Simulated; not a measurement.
BaGaSiH in space group P3m1 (No. 156; Ba on 1a, Ga on 1c, Si on 1b, H on 1c) at seven volumes, plane-wave PAW r²SCAN, shape and atoms relaxed at each. One row is withheld.

```csv
V (Å³/atom),P (GPa)
18.902,5.78
19.525,?
20.148,1.64
20.771,0.00
21.394,-1.41
22.017,-2.62
22.640,-3.65
```

Question: Fit the shown pressures and predict the withheld one.

Answer: P = (3/2)B₀(x^(7/2) − x^(5/2))[1 + (3/4)(B′ − 4)(x − 1)] with x = (V₀/V)^(2/3). Least squares on the six rows gives V₀ = 20.770 Å³/atom, B₀ = 50.6 GPa, B′ = 4.09. At V = 19.525, x = 1.0421 and P = 3.55 GPa. The run itself gave 3.55 GPa.

The workflow started from a Materials Project entry (that database holds measured and hypothetical structures alike); the Crystallography Open Database files this formula in space group No. 156, but the cells were not matched. Whether it is the stable phase at ambient conditions was not checked. The cell was relaxed with r²SCAN under the symmetry of its start; its stability against distortions is not shown here. Scalar-relativistic: spin–orbit coupling is off unless named, which matters more the heavier the elements.

Potentials: the later of the program's two PAW sets.
